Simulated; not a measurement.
Values for one crystal, relaxed and computed with plane-wave PAW PBEsol; other levels are named.

* **Volume per atom**: 12.10 Å³
* **Electronic character**: metallic (no gap)
* **Gap with spin–orbit coupling**: none (metallic)
* **Pressure derivative B′**: 4.1
* **Hill bulk and shear moduli**: 279 and 120 GPa
* **Elastic constants (relaxed ions, GPa)**: C11 = 579, C12 = 129, C44 = 76.9
* **Bulk modulus (Birch–Murnaghan fit)**: 278 GPa

Task: Which compound is it?
(A) MoS2, fluorite
(B) AlC2N, R3m (Al on 3a, N on 3a, C on 3a, C on 3a)
(C) WC, CsCl type
(D) MoC, Pm-3m (Mo on 3c, C on 3d)

Result: D, MoC, Pm-3m (Mo on 3c, C on 3d)

The start of the workflow was typed in or built on a structure type; neither database checked (COD, Materials Project) lists it. Its standing as an ambient phase is unchecked. The PBEsol relaxation kept the symmetry of its start; phonons show weakly imaginary modes. The run is not spin-polarised. Its formation energy is positive at this level, so the cell may be metastable or incomplete. As this level gives no gap, shear constants depend on the k-mesh and smearing (Fermi–Dirac, 0.1 eV here). Scalar-relativistic: spin–orbit coupling is off unless named, which matters more the heavier the elements.

Potentials: the earlier of the program's two PAW sets. The files were generated under PBE; for other functionals the program regenerates the frozen cores, and for LDA and PBEsol the local potential too.
